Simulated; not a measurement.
Input:

Input:
```yaml
crystal:
  lattice:
    - [1.7772933393, -5.0223730039, 0.0]
    - [1.7772933393, 5.0223730039, 0.0]
    - [0.0, 0.0, 4.714774051]
  atoms:
    - { symbol: Te, position: [0.637161481, 0.362838519, 0.25] }
    - { symbol: Ta, position: [0.9218354405, 0.0781645595, 0.25] }
    - { symbol: Te, position: [0.362838519, 0.637161481, 0.75] }
    - { symbol: Ta, position: [0.0781645595, 0.9218354405, 0.75] }
kpoints:
  mp_grid: { grid: [12, 12, 9] }
basis: { xc_grid: 2 }
hamiltonian:
  xc: pbesol
  pseudopotentials: { paw: { folder: ./paw }, kind: paw }
scf:
  occupations: { method: gaussian, width: 0.05 }
relax:
  f_tol: 0.002
  max_steps: 60
  cell: { stress_tol: 0.008 }
output: { eigenvalues: true }
```

Output (shortened):

```
Pseudopotential: Te, paw, valence charge 16
Pseudopotential: Ta, paw, valence charge 13
Functional definition: PBEsol
Crystal: 4 atoms, lattice volume = 84.170 Å³
Basis set: ecut = 420 eV, 1631 PW (Γ), exchange–correlation on 72×72×64 points (8 copies of the dense FFT grid, shifted against one another)
Bands: 35, of which v1, the nominal top of the filled ones, is band 29 counted from 1 (28 counted from 0)
Symmetry: 8 space group operations
Space group: Cmcm (ITA 63), of the structure as read, at distance tolerance 4.4e-5 Å
k-points: 215 of 1296
SCF 1 converged in 8 iterations: F = -33417.860432 eV  dr2 = 5.47e-8
relax step   1: F+E_penalty+E_count = -33417.86043248 eV  Δ(F+E_penalty+E_count) = +0.000e0 eV  max|allowed force component| = 7.823e-2 eV/Å  Δτ_max = 0.0000 Å  P = -0.076 GPa  Ω = 84.170 Å³  (8 SCF iters, dr2 threshold 1.00e-7 eV, accepted)
Crystal: 4 atoms, lattice volume = 83.752 Å³
Basis set: ecut = 420 eV, 1623 PW (Γ), exchange–correlation on 72×72×64 points (8 copies of the dense FFT grid, shifted against one another)
SCF 2 converged in 6 iterations: F = -33417.860050 eV  dr2 = 1.67e-8
relax step   2: F+E_penalty+E_count = -33417.86005037 eV  Δ(F+E_penalty+E_count) = +3.821e-4 eV  max|allowed force component| = 1.189e-1 eV/Å  Δτ_max = 0.0147 Å  P = +0.331 GPa  Ω = 83.752 Å³  energy of the carried Pulay correction = +1.103e-4 eV  (6 SCF …
Crystal: 4 atoms, lattice volume = 83.988 Å³
SCF 3 converged in 10 iterations: F = -33417.862272 eV  dr2 = 9.66e-14
relax step   3: F+E_penalty+E_count = -33417.86227219 eV  Δ(F+E_penalty+E_count) = -1.840e-3 eV  max|allowed force component| = 1.588e-2 eV/Å  Δτ_max = 0.0047 Å  P = +0.060 GPa  Ω = 83.988 Å³  energy of the carried Pulay correction = +4.810e-5 eV  (10 SCF iters, accepted)
Crystal: 4 atoms, lattice volume = 84.073 Å³
SCF 4 converged in 6 iterations: F = -33417.862240 eV  dr2 = 1.08e-9
relax step   4: F+E_penalty+E_count = -33417.86224000 eV  Δ(F+E_penalty+E_count) = +3.219e-5 eV  max|allowed force component| = 1.904e-2 eV/Å  Δτ_max = 0.0038 Å  P = -0.087 GPa  Ω = 84.073 Å³  energy of the carried Pulay correction = +2.550e-5 eV  (6 SCF …
Crystal: 4 atoms, lattice volume = 84.008 Å³
SCF 5 converged in 9 iterations: F = -33417.862320 eV  dr2 = 2.52e-13
relax step   5: F+E_penalty+E_count = -33417.86231966 eV  Δ(F+E_penalty+E_count) = -4.747e-5 eV  max|allowed force component| = 4.543e-3 eV/Å  Δτ_max = 0.0019 Å  P = +0.023 GPa  Ω = 84.008 Å³  energy of the carried Pulay correction = +4.263e-5 eV  (9 SCF iters, accepted)
Crystal: 4 atoms, lattice volume = 84.026 Å³
SCF 6 converged in 6 iterations: F = -33417.862318 eV  dr2 = 9.97e-12
relax step   6: F+E_penalty+E_count = -33417.86231773 eV  Δ(F+E_penalty+E_count) = +1.931e-6 eV  max|allowed force component| = 1.306e-3 eV/Å  Δτ_max = 0.0002 Å  P = -0.009 GPa  Ω = 84.026 Å³  energy of the carried Pulay correction = +3.806e-5 eV  (6 SCF …
Crystal: 4 atoms, lattice volume = 84.021 Å³
SCF 7 converged in 8 iterations: F = -33417.862319 eV  dr2 = 1.99e-15
relax step   7: F+E_penalty+E_count = -33417.86231924 eV  Δ(F+E_penalty+E_count) = -1.510e-6 eV  max|allowed force component| = 4.434e-5 eV/Å  Δτ_max = 0.0000 Å  P =  0.000 GPa  Ω = 84.021 Å³  energy of the carried Pulay correction = +3.933e-5 eV  (8 SCF …
Crystal: 4 atoms, lattice volume = 84.021 Å³
SCF 8 converged in 10 iterations: F = -33417.862279 eV  dr2 = 3.63e-18
relax step   8: F+E_penalty+E_count = -33417.86227855 eV  Δ(F+E_penalty+E_count) = +4.069e-5 eV  max|allowed force component| = 4.638e-5 eV/Å  Δτ_max = 0.0000 Å  P =  0.000 GPa  Ω = 84.021 Å³  stress off target by 6.39e-4 GPa  SCF on the basis re-selected at …
SCF converged after 10 iterations
Stability not checked: this state was not tested for a lower state beside it, because too few of the mixer's solves of this state at the end of the SCF gave a …
Free energy (F): -33417.862279 eV
Harris-Foulkes:  -33417.862279 eV  (|F-HF|=0.00e0)
Internal energy: -33417.859283 eV  (E = F + TS)
E sigma→0 (E₀):  -33417.860781 eV
Entropy (-TS):   -0.002996 eV (-0.749 meV/atom)
Fermi energy:    16.969486 eV
--- Per-component energies (eV) ---
  E_band       = -588.392244
  E_kinetic    = 1140.559730
  E_local      = -3755.917272  (includes V_loc(G=0)·N_el)
  E_nonlocal   = 120.964314
  E_hartree    = 1795.062036
  E_xc         = -883.122304
  E_vxc        = -674.411333  (∫ρ·V_xc dr)
  E_paw        = -25554.243905  (= ΣΔE_a)
  E_vpaw       = -1009.712122  (= ΣTr[D̂ρ^β])
  E_aug_tail   = 0.000367  (compensation charges beyond the density's cutoff)
  E_ewald      = -6282.339297
  E_core_change = 1.177048  (= ΣΔE_core)
  E_smearing   = -0.002996  (= −TS)
  E_closure    = 0.000000  (closes the sum)
  Σ components = -33417.862279   (vs F -33417.862279, Δ=0.00e0)
--- Forces (eV/Å), atoms counted from 1 ---
  atom   1  Te     0.00000000     0.00003689     0.00000000
  atom   2  Ta     0.00000000    -0.00004638     0.00000000
  atom   3  Te     0.00000000    -0.00003689     0.00000000
  atom   4  Ta     0.00000000     0.00004638     0.00000000
  max |Σ_I F_I| component: 0.0 eV/Å
--- Stress (GPa, compression-positive) ---
       -0.000187       0.000000       0.000000
        0.000000       0.000041       0.000000
        0.000000       0.000000      -0.000639
  P = ⅓ Tr σ = -0.0003 GPa (-0.003 kbar)
--- Band table (eV; the first three rows and the last of 215) ---
  k-point 0: bands = ["-51.4349", "-51.3771", "-21.0656", "-21.0654", "-21.0615", "-21.0584", "-21.0427", "-21.0415", "-21.0404", "-21.0393", "-21.0329", "-21.0200", "-18.1313", "-18.1307", "-17.9642", "-17.9211", "-17.8688", "-17.5519", "2.2069", "4.5297", …
  k-point 1: bands = ["-51.4332", "-51.3788", "-21.0656", "-21.0653", "-21.0621", "-21.0591", "-21.0422", "-21.0408", "-21.0401", "-21.0392", "-21.0333", "-21.0205", "-18.1417", "-18.1358", "-17.9608", "-17.8992", "-17.8711", "-17.5589", "2.2851", "4.4870", …
  k-point 2: bands = ["-51.4282", "-51.3838", "-21.0654", "-21.0652", "-21.0635", "-21.0609", "-21.0410", "-21.0396", "-21.0396", "-21.0383", "-21.0345", "-21.0220", "-18.1625", "-18.1478", "-17.9513", "-17.8782", "-17.8471", "-17.5799", "2.5111", "4.3461", …
  k-point 214: bands = ["-51.4110", "-51.4010", "-21.0656", "-21.0648", "-21.0632", "-21.0621", "-21.0438", "-21.0422", "-21.0403", "-21.0386", "-21.0307", "-21.0296", "-18.1939", "-18.1838", "-17.9244", "-17.9071", "-17.7051", "-17.6482", "3.9411", "3.9478", …
--- Relaxed structure (7 steps of the walk, 5 accepted, 1 SCFs on fresh bases) ---
  F+E_penalty+E_count = -33417.86227855 eV   max|allowed force component| = 4.638e-5 eV/Å   (the final SCF, on the basis selected at the relaxed cell)
  cell:  # Å, volume = 84.0208 Å³
    - [1.7796286136404236, -5.033392880494227, 8.570563028567339e-19]
    - [1.7796286136404236, 5.033392880494227, -8.570563028567319e-19]
    - [0.0, -8.045652550730734e-19, 4.689935335774501]
  atoms:
    - { symbol: Te, position: [0.6374527442628088, 0.3625472557371911, 0.25] }
    - { symbol: Ta, position: [0.9213466458454498, 0.0786533541545501, 0.25] }
    - { symbol: Te, position: [0.3625472557371911, 0.6374527442628088, 0.7500000000000001] }
    - { symbol: Ta, position: [0.0786533541545501, 0.9213466458454498, 0.7500000000000001] }
```

Cost: roughly 3 core-minutes on shared cores.

The start of the workflow was typed in or built on a structure type; neither database checked (COD, Materials Project) lists it. Whether it is the stable phase at ambient conditions was not checked. Symmetry was held in the PBEsol relaxation; its stability against distortions is not shown here. The run is not spin-polarised. Spin–orbit coupling is left out wherever it is not named.

Potentials: the earlier of the program's two PAW sets. The files were generated under PBE; for other functionals the program regenerates the frozen cores, and for LDA and PBEsol the local potential too.

The program is a plane-wave DFT code.
